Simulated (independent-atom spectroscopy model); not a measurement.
Model calculation of the refractive index n = 1 − δ + i β from Henke atomic scattering factors, independent atoms; the tables cover 30 eV to 30 keV.

The intended calculation: Sm₂NbInO₇, density 6.813 g/cm³, photon energy 8047.8 eV.

Question: The run returned δ = 1.826e-06 and β = 2.394e-07. What was wrong with the input?

Answer: The density was typed ten times too small, and δ and β scale with it. The sound input gives δ = 1.826e-05 and β = 2.394e-06. The typed input was:

```yaml
formula: Sm2NbInO7
density: 0.6813   # g/cm3
photon_energy: 8047.8   # eV
```
